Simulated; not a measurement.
AcI₂ in the fluorite structure

Level of theory: DFT, PBE, scalar-relativistic, no spin polarisation; plane waves to 600 eV with PAW datasets, 8×8×8 k-mesh, Gaussian smearing of 0.05 eV. The datasets are the program's generated set soft_2.

Space group Fm-3m (No. 225). a = 8.020 Å, b = 8.020 Å, c = 8.020 Å, α = 90.00°, β = 90.00°, γ = 90.00°
```
atom  site  symmetry       x       y       z
  Ac    4a      m-3m  0.0000  0.0000  0.0000
   I    8c      -43m  0.2500  0.7500  0.7500
```

The cell came from substitution into a structure type; whether the compound takes it is for experiment to say.

The cell above was scaled in volume, its shape and atoms being fixed by the lattice's symmetry. Energies are counted from the cell above.

| V (Å³/atom) | ΔE (meV/atom) | P (GPa) |
| --- | --- | --- |
| 40.62 | 14.0 | 1.9 |
| 41.27 | 7.4 | 1.4 |
| 42.13 | 1.9 | 0.7 |
| 42.99 | 0.0 | 0.0 |
| 43.85 | 1.2 | -0.5 |
| 44.71 | ? | ? |
| 46.00 | 16.0 | -1.7 |
| 47.29 | 31.3 | -2.1 |

Question: Fill in the withheld row.

Answer: ΔE (meV/atom): 5.2, P (GPa): -1.0.

Question: What do the points give for the equilibrium volume, the bulk modulus and its pressure derivative (third-order Birch–Murnaghan)?

Answer: V0 = 43.07 Å³/atom, B0 = 29 GPa, B0′ = 4.8.

B0·V0 = 29.1 GPa × 43.07 Å³ = 7.81 eV/atom sets the scale: near the minimum ΔE ≈ ½ B0 V0 x², with x = V/V0 − 1, and a pressure of 0.29 GPa squeezes the volume by about 1 %. At the ends of the curve: x = −5.7 % predicts 12.6 meV/atom and the run gives 14.0; x = +9.8 % predicts 37.5 meV/atom and the run gives 31.3. The curve is steeper than the parabola on the compressed side and flatter on the expanded side: the bulk modulus rises with pressure.

For elements this heavy, spin–orbit coupling would shift levels and gaps; it isn't included here. The cell is a metal with an odd number of electrons, and spin polarisation wasn't tried.

Cost: 8 of the runs behind this (PBE single point; inputs of 3 atoms) took 5.9 to 27 s of wall time each (median 6.9 s), on 2 threads (processor not recorded). The program was a development build.
